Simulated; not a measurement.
Ta$_{2}$O$_{5}$ in space group Pmmm (No. 47; Pearson symbol oP7) under volume change, r²SCAN (plane waves, PAW), shape and atoms relaxed at each volume.

```tsv
V (Å³/atom)	E − E(relaxed) (meV/atom)	P (GPa)
11.862	84.2	25.08
12.253	35.2	15.29
12.644	8.3	7.00
13.035	0.0	0.00
13.426	7.4	-5.92
13.817	28.1	-10.88
14.208	59.9	-15.03
```

**Question.** What does a third-order Birch–Murnaghan fit give for V₀, B₀ and B′?

**Answer.** V₀ = 13.04 Å³/atom, B₀ = 213 GPa, B′ = 4.7.

The first step of the workflow began from a Materials Project structure, measured or hypothetical; the Crystallography Open Database copy checked does not list it. COD files the formula under space group No. 49. Whether it is the stable phase at ambient conditions was not checked. Symmetry was held in the r²SCAN relaxation. At this level the phase is dynamically unstable (imaginary phonons). No spin polarisation was allowed. Scalar-relativistic: spin–orbit coupling is off unless named, which matters more the heavier the elements.

Potentials: the earlier of the program's two PAW sets. The files were generated under PBE; for other functionals the program regenerates the frozen cores, and for LDA and PBEsol the local potential too.
